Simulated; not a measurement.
Polymorphs of CdTe, each relaxed with plane-wave PAW PBE:

A: zinc blende (F-43m), a = 6.619 Å, b = 6.619 Å, c = 6.619 Å, α = 90.00°, β = 90.00°, γ = 90.00°

B: CsCl type (Pm-3m), a = 3.786 Å, b = 3.786 Å, c = 3.786 Å, α = 90.00°, β = 90.00°, γ = 90.00°

C: rock salt (Fm-3m), a = 6.1238 Å, b = 6.1238 Å, c = 6.1238 Å, α = 90.00°, β = 90.00°, γ = 90.00°

D: P3_221, a = b = 4.619 Å, c = 10.480 Å, α = β = 90.00°, γ = 120.00°

**Question.** Order them by energy per atom at 0 K (lowest first) at the level PBE.

**Answer.** A (+0 meV/atom), D (+106 meV/atom), C (+179 meV/atom), B (+540 meV/atom)

**Question.** Give each one's gap.

**Answer.** A 0.58 eV; B no gap; C no gap; D no gap.

Typed or built starts, not in the databases checked: B; D. Not the usual ambient phase: B; C; D. All cells were relaxed under the symmetry of their starts (and spin orders); stability against distortions was not tested throughout. Spin–orbit coupling is left out wherever it is not named.

Energies hold the estimated change up to a 700 eV cutoff; steps of a few meV lie near the error of the meshes.

Potentials: the earlier of the program's two PAW sets.
